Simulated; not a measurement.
LaAlO3:
```
LaAlO3
1.0
    3.77152     0.00000     0.00000
    0.00000     3.77152     0.00000
    0.00000     0.00000     3.77152
La Al O
1 1 3
Direct
  0.50000   0.50000   0.50000
  0.00000   0.00000   0.00000
  0.00000   0.50000   0.00000
  0.50000   0.00000   0.00000
  0.00000   0.00000   0.50000
```

Relaxed with PBEsol. Special points in fractions of this cell's reciprocal vectors: Γ (0.000, 0.000, 0.000); X (0.000, 0.500, 0.000); M (0.500, 0.500, 0.000); R (0.500, 0.500, 0.500).

List the band energies nearest the valence-band maximum at these points for the unnamed program at the PBEsol with spin–orbit coupling level (PAW).

In eV from the valence-band maximum; about four levels below and three above (degenerate sets whole), none deeper than 8.9 eV; points with the same levels are listed once.

```
k                    below                above
-  -----------------------  -------------------
Γ  -0.04 -0.04 -0.04 -0.04  3.44 3.44 3.44 3.44
X  -1.11 -1.11 -1.08 -1.08  4.37 4.37 4.49 4.49
M  -1.23 -1.23 -0.03 -0.03  4.35 4.35 4.44 4.44
R      0.00 0.00 0.00 0.00  4.51 4.51 4.51 4.51
```

Space group Pm-3m (cubic perovskite). This is a known high-temperature phase of the composition, computed here at zero pressure and temperature. Symmetry was held in the PBEsol relaxation. At this level the phase is dynamically unstable (imaginary phonons).

Potentials: the earlier of the program's two PAW sets. The files were generated under PBE; for other functionals the program regenerates the frozen cores, and for LDA and PBEsol the local potential too.
